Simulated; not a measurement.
**K$_{2}$BrCl: what symmetry allows forces and stress to be**

```xyz
4
Lattice="2.1810 1.2242 6.9315 -2.1810 1.2242 6.9315 0.0000 -2.8601 7.0041" Properties=species:S:1:pos:R:3 pbc="T T T"
K     0.0000   -0.3763   15.6218
K     0.0000   -0.0354    5.2452
Br    0.0000   -0.2058   10.4335
Cl    0.0000    0.0000    0.0000
```

Theory: DFT PBEsol, scalar-relativistic, plane waves, PAW.

Cutoff 420 eV; k points 6×6×6 on the computed 4-atom cell (Γ-centred); Gaussian smearing, width 0.02 eV; no spin polarisation.

This distorted cell has space group C2/m, with 4 operations.

Problem. Without a calculation: in which directions can each atom feel a force?

Solution. A force must be left unchanged by every operation that keeps its atom in place, so it lies in the space that those operations leave fixed. Atoms that the group maps onto each other feel forces of one size.
```csv
atom,site symmetry,operations at the site,equivalent to atom,allowed force (Cartesian)
K1,m,2,1,"in the plane normal to (1.00, 0.00, 0.00)"
K2,m,2,1,"in the plane normal to (1.00, 0.00, 0.00)"
Br3,2/m,4,3,none
Cl4,2/m,4,4,none
```

That leaves 2 independent force components of 12. A relaxation in this cell that keeps the symmetry moves the atoms in these directions alone.

Problem. And the stress tensor?

Solution. It must be invariant under the point group, which leaves 4 independent components: xz, xy vanish.

Problem. Do the computed values obey this?

Solution. Yes. Forces (eV/Å):
```
K1   0.000  0.027 -0.166
K2   0.000 -0.027  0.166
Br3  0.000  0.000  0.000
Cl4  0.000  0.000  0.000
```

Stress (GPa, compression positive, xx yy zz yz xz xy): 2.12 0.18 1.70 1.00 0.00 0.00. The program imposes the same operations on density, forces and stress, so this confirms the analysis and is no independent test of the calculation.

Timing: the PBEsol single point behind this (4 atoms in its input) took 11 s of wall time on one thread (processor not recorded). The program was a development build.
